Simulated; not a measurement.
**Relaxing a structure of AlFe**

The start is a relaxed AlFe cell deformed by the Cartesian strain tensor (xx, yy, zz, yz, xz, xy) = (0.004, 0.079, 0.181, -0.090, -0.015, 0.021). A full variable-cell relaxation at zero pressure is run with PBE (plane waves to 420 eV, PAW, scalar-relativistic). The first steps use a coarse 11×11×10 k-mesh.

The start:
```
AlFe
1.0
    2.88627     0.05893    -0.04456
    0.05893     3.10188    -0.25873
   -0.04456    -0.25873     3.39510
Al Fe
1 1
Cartesian
  0.00000   0.00000   0.00000
  1.45032   1.45104   1.54591
```
Spin-polarised start, with parallel moments on Fe.

### Question
Is the parent structure recovered?

### Answer
The parent structure is recovered, Pm-3m (No. 221).

### Question
How do the shortest distances between atoms change?

### Answer
The closest pairs of elements (up to four, under 3.6 Å), start → end: Al–Fe 2.56 → 2.49 Å; Al–Al 2.89 → 2.87 Å; Fe–Fe 2.89 → 2.87 Å.

### Question
What magnetic moments remain?

### Answer
Net 0.35 μB/atom, ferromagnetic.

Relaxed structure:

```cif
data_AlFe
_chemical_formula_sum 'Al1 Fe1'
_space_group_name_H-M_alt 'Pm-3m'
_space_group_IT_number 221
_space_group_name_Hall '-P 4 2 3'
_cell_length_a 2.87477
_cell_length_b 2.87477
_cell_length_c 2.87477
_cell_angle_alpha 90.000
_cell_angle_beta 90.000
_cell_angle_gamma 90.000
loop_
_atom_site_label
_atom_site_type_symbol
_atom_site_symmetry_multiplicity
_atom_site_Wyckoff_symbol
_atom_site_fract_x
_atom_site_fract_y
_atom_site_fract_z
_atom_site_occupancy
Al1 Al 1 a 0.00000 0.00000 0.00000 1
Fe1 Fe 1 b 0.50000 0.50000 0.50000 1
```

Final values are on a 16×16×16 k-mesh of the relaxed cell. Spin state reached: ferromagnetic (net 0.35 μB/atom), from parallel starting moments; other spin orders were not run from this start.

The run could not lose the symmetry of its start.

All atoms sit on sites fixed by symmetry, so only the cell could relax.
